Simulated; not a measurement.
InPt₃C, first-principles data

InPt3C:
```xyz
5
Lattice="4.2225 0.0000 0.0000 0.0000 4.2225 0.0000 0.0000 0.0000 4.2225" Properties=species:S:1:pos:R:3 pbc="T T T"
In     0.0000     0.0000     0.0000
Pt     0.0000     2.1113     2.1113
Pt     2.1113     0.0000     2.1113
Pt     2.1113     2.1113     0.0000
C      2.1113     2.1113     2.1113
```

Space group Pm-3m (No. 221), anti-perovskite; conventional cell a = 4.2225 Å, b = 4.2225 Å, c = 4.2225 Å, α = 90.00°, β = 90.00°, γ = 90.00°.

Method: DFT-r²SCAN with PAW potentials. Structure relaxed to zero pressure with the same functional. Other levels are named where they apply.

Cell and energy:

```yaml
volume_per_atom: 15.06 Å³
density: 15.71 g/cm³
Formation energy from the elements (no fitted shifts): 0.22 eV/atom
```

Electronic structure:

```yaml
electronic_character: metallic (no gap)
Density of states at the Fermi level: 0.55 states/eV per atom (mean over ±0.08 eV)
Gap with spin–orbit coupling: none (metallic)
```

Mechanics:

```yaml
Bulk modulus (Birch–Murnaghan fit): 210 GPa
Pressure derivative B′: 5.1
```

The start of the workflow was typed in or built on a structure type; neither database checked (COD, Materials Project) lists it. Whether it is the stable phase at ambient conditions was not checked. Symmetry was held in the r²SCAN relaxation; whether a distortion lowers the energy is not shown. No spin polarisation was allowed. Its formation energy is positive at this level, so the cell may be metastable or incomplete. The references are the lowest solids computed at this level, not always the standard phases. Spin–orbit coupling is left out wherever it is not named.

Potentials: the earlier of the program's two PAW sets. The files were generated under PBE; for other functionals the program regenerates the frozen cores, and for LDA and PBEsol the local potential too.
